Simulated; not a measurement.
SnS (rock salt, Fm-3m), a = 5.8443 Å, b = 5.8443 Å, c = 5.8443 Å, α = 90.00°, β = 90.00°, γ = 90.00°; the cell used has 2 atoms.

Relaxed with PBE.

Which orbitals make up the states near the Fermi level at the PBE level (PAW)?

Within 0.5 eV of the Fermi level: Sn 5p 45 %, S 3p 27 %, Sn 5s 15 %, S 3s 11 %. Projections are on Löwdin-orthogonalised atomic valence shells; empty p or d shells of many metals are not among them.

Tabulate the density of states.

States/eV per cell of 2 atoms, in 0.25 eV bins, energy from the Fermi level.

```
E (eV)  total  S 3p  Sn 5p  Sn 5s
------  -----  ----  -----  -----
-7.85    1.04  0.35   0.03   0.63
-7.60    1.68  0.53   0.05   1.04
-7.35    1.50  0.43   0.05   0.93
-7.10    1.24  0.33   0.05   0.77
-6.85    0.87  0.22   0.04   0.52
-6.60    0.45  0.11   0.02   0.27
-6.35    0.25  0.05   0.01   0.15
-6.10    0.13  0.03   0.00   0.07
-5.85    0.12  0.03   0.02   0.05
-5.60    0.32  0.15   0.12   0.05
-5.35    0.48  0.25   0.18   0.04
-5.10    0.64  0.36   0.25   0.03
-4.85    0.80  0.46   0.29   0.03
-4.60    0.97  0.59   0.33   0.04
-4.35    1.18  0.75   0.38   0.04
-4.10    1.58  1.05   0.46   0.04
-3.85    1.78  1.23   0.47   0.05
-3.60    1.78  1.28   0.42   0.05
-3.35    1.81  1.35   0.37   0.06
-3.10    1.88  1.46   0.32   0.06
-2.85    1.98  1.61   0.27   0.07
-2.60    1.99  1.69   0.18   0.08
-2.35    0.60  0.38   0.10   0.10
-2.10    0.55  0.29   0.12   0.13
-1.85    0.69  0.37   0.13   0.16
-1.60    0.91  0.51   0.15   0.22
-1.35    1.46  0.89   0.17   0.35
-1.10    1.08  0.59   0.17   0.28
-0.85    0.76  0.39   0.13   0.20
-0.60    0.57  0.29   0.10   0.16
-0.35    0.17  0.07   0.05   0.04
-0.10    0.04  0.01   0.02   0.01
0.15     0.07  0.01   0.04   0.01
0.40     0.25  0.03   0.15   0.01
0.65     0.49  0.05   0.33   0.02
0.90     0.83  0.09   0.58   0.02
1.15     1.05  0.11   0.75   0.03
1.40     1.34  0.12   1.02   0.03
1.65     1.44  0.15   1.13   0.03
1.90     1.39  0.18   1.06   0.03
2.15     1.28  0.20   0.95   0.03
2.40     1.27  0.23   0.90   0.03
2.65     1.28  0.26   0.88   0.03
2.90     1.44  0.30   0.90   0.03
3.15     1.95  0.38   1.00   0.03
3.40     1.94  0.43   1.09   0.02
3.65     3.06  0.71   1.61   0.02
3.90     1.85  0.50   1.04   0.01
4.15     1.33  0.40   0.77   0.01
4.40     0.87  0.29   0.49   0.00
4.65     0.73  0.23   0.39   0.00
```

The start of the workflow was typed in or built on a structure type; the Crystallography Open Database files this formula in space group No. 225, but the cells were not matched. It is not the phase usual at ambient conditions (space group No. 62). The cell keeps a stress of up to 0.2 GPa. The PBE relaxation kept the symmetry of its start; whether a distortion lowers the energy is not shown. The volume moved by 17 % from the start of the relaxation. Spin–orbit coupling is left out wherever it is not named.

Potentials: the earlier of the program's two PAW sets.
